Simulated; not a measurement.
SnMo$_{3}$C (anti-perovskite, Pm-3m) under volume change, plane-wave PAW PBE, scaled uniformly.

| V (Å³/atom) | E − E(relaxed) (meV/atom) | P (GPa) |
|---|---|---|
| 13.601 | 102.2 | 26.50 |
| 14.050 | 42.8 | 16.18 |
| 14.498 | 10.1 | 7.43 |
| 14.947 | 0.0 | 0.00 |
| 15.395 | 9.1 | -6.30 |
| 15.843 | 34.4 | -11.65 |
| 16.292 | 73.5 | -16.17 |

What does a third-order Birch–Murnaghan fit give for V₀, B₀ and B′?

V₀ = 14.95 Å³/atom, B₀ = 228 GPa, B′ = 4.5.

The start of the workflow was typed in or built on a structure type; neither database checked (COD, Materials Project) lists it. Whether it is the stable phase at ambient conditions was not checked. Symmetry was held in the PBE relaxation; whether a distortion lowers the energy is not shown. The run is not spin-polarised. Scalar-relativistic: spin–orbit coupling is off unless named, which matters more the heavier the elements.

Potentials: the earlier of the program's two PAW sets.
